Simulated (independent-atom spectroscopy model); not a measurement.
## X-ray reflectivity of WO₃ / GaN

Calculated: specular X-ray reflectivity by Parratt recursion with Névot-Croce roughness and Henke factors; no beam divergence or background; θ is the grazing angle of incidence, not 2θ. Photon energy 6930.3 eV; layers from the top.

```
layer  density (g/cm³)  thickness (nm)  roughness of its top (nm)
  WO₃             6.91            3.85                       0.62
  GaN             6.15       substrate                       0.46
```

(θ (°), log₁₀ R): (0.100, -0.02), (0.150, -0.03), (0.200, -0.04), (0.250, -0.05), (0.300, -0.07), (0.350, -0.10), (0.400, -0.42), (0.450, -1.00), (0.500, -1.32), (0.550, -1.57), (0.600, -1.77), (0.650, -1.95), (0.700, -2.11), (0.750, -2.25), (0.800, -2.39), (0.850, -2.52), (0.900, -2.65), (0.950, -2.77), (1.000, -2.90), (1.050, -3.02), (1.100, -3.14), (1.150, -3.26), (1.200, -3.38), (1.250, -3.50), (1.300, -3.62), (1.350, -3.74), (1.400, -3.85), (1.450, -3.97), (1.500, -4.08), (1.550, -4.18), (1.600, -4.28), (1.650, -4.38), (1.700, -4.47), (1.750, -4.55), (1.800, -4.63), (1.850, -4.71), (1.900, -4.78), (1.950, -4.86), (2.000, -4.93), (2.050, -5.01), (2.100, -5.09), (2.150, -5.17), (2.200, -5.26), (2.250, -5.35), (2.300, -5.45), (2.350, -5.55), (2.400, -5.65), (2.450, -5.76), (2.500, -5.88), (2.550, -6.00), (2.600, -6.13), (2.650, -6.26), (2.700, -6.39), (2.750, -6.52), (2.800, -6.65), (2.850, -6.77), (2.900, -6.89), (2.950, -7.00), (3.000, -7.09), (3.050, -7.17)

The reflectivity stays below one half from 0.4° on. Away from its ends the grid shows no minima deeper than 0.02 in log₁₀ R, and log₁₀ R is -7.2 at 3.05°.
